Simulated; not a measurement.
The cell whose phonons are given is a generated cell of Ti2C: the first start was made by placing the elements on the sites of a structure type, and the end was not matched to a known phase here, so it may be hypothetical.

Phonons of a relaxed structure of Ti2C by density-functional perturbation theory (low response-accuracy setting, no LO–TO term) at Γ and zone-boundary points with q components 0 or ½ of the primitive reciprocal vectors. Level of theory: PBEsol (plane waves to 420 eV, PAW, scalar-relativistic). Γ-centred k-mesh 18×18×6, Fermi–Dirac smearing 0.05 eV. The values are rounded to 5 cm⁻¹; in metals and narrow-gap cells they move by 10 % and more with mesh and smearing.

```xyz
6
Lattice="3.0236 0.0000 0.0000 -1.5118 2.6185 0.0000 0.0000 0.0000 10.0456" Properties=species:S:1:pos:R:3 pbc="T T T"
C      0.0000     1.7457     2.5114
C      1.5118     0.8728     7.5342
Ti     0.0000     1.7457     6.2917
Ti     1.5118     0.8728     1.2689
Ti     1.5118     0.8728     3.7540
Ti     0.0000     1.7457     8.7768
```

Space group P6₃/mmc (No. 194), AFLOW prototype AB2_hP6_194_c_f (C7, as in MoS2).

Task: Are there soft modes? Where, and how strong?

Result: It is dynamically unstable: imaginary modes at Γ (20i cm⁻¹), A (0, 0, ½) (25i cm⁻¹).

Task: Give the phonon wavenumbers.

Result: 
```json
[
 {"q": "Γ", "wavenumbers (cm⁻¹; i marks imaginary)": "20i (×2), 0 (×3), 75 (×4), 175, 335, 400, 460 (×2), 480 (×2), 495, 505"},
 {"q": "M (½, 0, 0)", "wavenumbers (cm⁻¹; i marks imaginary)": "105, 145, 165, 175, 195 (×2), 200, 205, 265, 290, 335, 355, 485, 490, 510, 520, 545, 560"},
 {"q": "A (0, 0, ½)", "wavenumbers (cm⁻¹; i marks imaginary)": "25i (×4), 75 (×4), 110 (×2), 375 (×2), 475 (×4), 495 (×2)"},
 {"q": "L (½, 0, ½)", "wavenumbers (cm⁻¹; i marks imaginary)": "150 (×2), 155 (×2), 195 (×2), 200 (×2), 285 (×2), 340 (×2), 490 (×2), 515 (×2), 555 (×2)"}
]
```

Task: The atoms are displaced along the most unstable mode at A (0, 0, ½) (one member of a degenerate set) (largest move 0.15 Å) and cell and atoms are relaxed. What results?

Result: The pattern moves C by 0.91, Ti by 1.00 (largest amplitude of each element, relative to the largest of all) and lowers the symmetry to Cm (No. 8) in a cell of 12 atoms. On relaxation it does not go back: it reaches Cmcm (No. 63), 0.02 eV/atom below the parent; volume -1.5 %.

Space group Cmcm (No. 63); a = 2.961 Å, b = 5.256 Å, c = 10.066 Å, α = 90.00°, β = 90.00°, γ = 90.00°

| atom | site | symmetry | x | y | z |
|---|---|---|---|---|---|
| C | 4c | m2m | 0.0000 | 0.2475 | 0.7500 |
| Ti | 8f | m.. | 0.0000 | 0.4191 | 0.1256 |
(The calculation used a cell of 6 atoms; values per cell refer to that cell.)

No spin polarisation in the result.
